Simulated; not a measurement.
Relaxed-ion elastic tensor of WC (rock salt, space group No. 225) in GPa (Voigt order), the unnamed program at the r²SCAN level (PAW); density 15.64 g/cm³, 10.39 Å³ per atom.

```
769  188  188  0.0  0.0  0.0
188  769  188  0.0  0.0  0.0
188  188  769  0.0  0.0  0.0
0.0  0.0  0.0  130  0.0  0.0
0.0  0.0  0.0  0.0  130  0.0
0.0  0.0  0.0  0.0  0.0  130
```

Q: Is the crystal mechanically stable?

A: Yes: the smallest eigenvalue of C is 130 GPa.

Q: Work out the Voigt, Reuss and Hill averages.

A: K_V = 382, K_R = 382, K_H = 382; G_V = 194, G_R = 167, G_H = 180 GPa.

Q: Give Young's modulus, Poisson's ratio, Pugh's ratio and the universal anisotropy index.

A: E = 9KG/(3K + G) = 467 GPa; ν = 0.30; K/G = 2.12 (ductile by the Pugh limit of 1.75); A_U = 5G_V/G_R + K_V/K_R − 6 = 0.82.

Q: Estimate the sound speeds and the Debye temperature.

A: v_l = √((K + 4G/3)/ρ) = 6310 m/s, v_t = √(G/ρ) = 3390 m/s, mean 3790 m/s; Θ = (h/k)(3n/4πV)^(1/3) v_m = 517 K.

Q: Give the Zener ratio and Young's modulus along [100], [110] and [111].

A: A = 2C44/(C11 − C12) = 0.45; 1/E = S11 − 2(S11 − S12 − S44/2)Γ with Γ = 0, 1/4, 1/3 gives 695, 399, 350 GPa.

Q: Solve the Christoffel equation for the three sound speeds along [100], [110], [111].

A: Eigenvalues of C_ijkl n_j n_l equal ρv². In km/s, slowest first: [100] 2.88, 2.88, 7.01; [110] 2.88, 4.31, 6.24; [111] 3.89, 3.89, 5.95.

Space group Fm-3m (rock salt). The first step of the workflow began from a Materials Project structure, measured or hypothetical; the Crystallography Open Database copy checked does not list it. It is not the phase usual at ambient conditions (space group No. 187). The r²SCAN relaxation kept the symmetry of its start; of distortions, only those at the zone centre were tested. The run is not spin-polarised. Its formation energy is positive at this level, so the cell may be metastable or incomplete. As this level gives no gap, shear constants depend on the k-mesh and smearing (Fermi–Dirac, 0.1 eV here). Spin–orbit coupling is left out wherever it is not named.

Potentials: the later of the program's two PAW sets.
